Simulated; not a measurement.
Cr:
```
CELL_PARAMETERS angstrom
     -1.40718     1.40718     1.40718
      1.40718    -1.40718     1.40718
      1.40718     1.40718    -1.40718
ATOMIC_POSITIONS crystal
  Cr 0.00000 0.00000 0.00000
```

Relaxed with PBEsol. Special points in fractions of this cell's reciprocal vectors: Γ (0.000, 0.000, 0.000); H (0.500, -0.500, 0.500); N (0.000, 0.000, 0.500); P (0.250, 0.250, 0.250).

Problem. List the band energies nearest the Fermi level at these points for DFT-PBEsol with PAW potentials.

Solution. In eV from the Fermi level; about four levels below and three above (degenerate sets whole), none deeper than 8.9 eV; … stands for higher levels left out; points with the same levels are listed once.

```
k                    below           above
-  -----------------------  --------------
Γ  -8.06 -0.98 -0.98 -0.98               …
H              -4.61 -4.61  2.60 2.60 2.60
N              -4.68 -2.62  1.14 1.18 1.53
P        -2.46 -2.46 -2.46     1.59 1.59 …
```

Space group Im-3m (bcc (W type)). The cell was relaxed with PBEsol under the symmetry of its start. The workflow began spin-polarised and lost its moments. Textbook magnetic order: a spin-density-wave antiferromagnet.

Potentials: the earlier of the program's two PAW sets. The files were generated under PBE; for other functionals the program regenerates the frozen cores, and for LDA and PBEsol the local potential too.
